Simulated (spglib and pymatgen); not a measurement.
Space group I4/mmm (No. 139); a = 3.320 Å, b = 3.320 Å, c = 8.186 Å, α = 90.00°, β = 90.00°, γ = 90.00°

| atom | site | symmetry | x | y | z |
|---|---|---|---|---|---|
| Ge | 4e | 4mm | 0.0000 | 0.0000 | 0.3383 |
| Mo | 2a | 4/mmm | 0.0000 | 0.0000 | 0.0000 |

All Mo atoms are moved by 0.15 Å along [010], the rest is kept.

**Question.** Which space group has the crystal after this change?

**Answer.** Orthorhombic, point group mm2 (order 4, from 16), Pearson symbol oI6. (No energy is implied.) Sites in one of the equivalent settings:

Space group Imm2 (No. 44); a = 3.3202 Å, b = 8.1864 Å, c = 3.3202 Å, α = 90.00°, β = 90.00°, γ = 90.00°

```csv
atom,site,symmetry,x,y,z
Ge,4d,m..,0.0000,0.3383,0.0000
Mo,2a,mm2,0.0000,0.0000,0.0452
```

The structure is the DFT-relaxed one (GGA, GGA+U or r2SCAN) of Materials Project entry mp-10201. Analysis: spglib and pymatgen, 0.01 Å.
